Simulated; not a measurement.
W2H2NO2:
```yaml
crystal:
  lattice:
    - [2.81220, 0.00000, 0.00000]
    - [-1.40610, 2.43544, 0.00000]
    - [0.00000, 0.00000, 42.00000]
  atoms:
    - { symbol: H, position: [0.33333, 0.66667, 0.40611] }
    - { symbol: O, position: [0.33333, 0.66667, 0.42956] }
    - { symbol: W, position: [0.66667, 0.33333, 0.46446] }
    - { symbol: N, position: [0.00000, 0.00000, 0.50000] }
    - { symbol: W, position: [0.33333, 0.66667, 0.53554] }
    - { symbol: O, position: [0.66667, 0.33333, 0.57044] }
    - { symbol: H, position: [0.66667, 0.33333, 0.59389] }
```
The layer is periodic in x and y and isolated along z.

Relaxed with PBE.

Q: All from the unnamed program at the PBE level (PAW), unless another level is named. Give the highest zone-centre frequency.

A: 3343 cm⁻¹.

Q: And the dynamical stability at Γ?

A: no clearly imaginary mode.

Space group P-3m1 (M2XT2 MXene (fcc sites)-type). The layer was typed in or built on a layer type; whether it exists free-standing was not checked. The PBE relaxation kept the symmetry of its start. The workflow began spin-polarised and lost its moments. No Hubbard U is applied. As this level gives no gap, phonon frequencies hold no LO–TO term and depend on the k-mesh and smearing (Fermi–Dirac, 0.1 eV here). Scalar-relativistic: spin–orbit coupling is off unless named, which matters more the heavier the elements.

Potentials: the later of the program's two PAW sets.
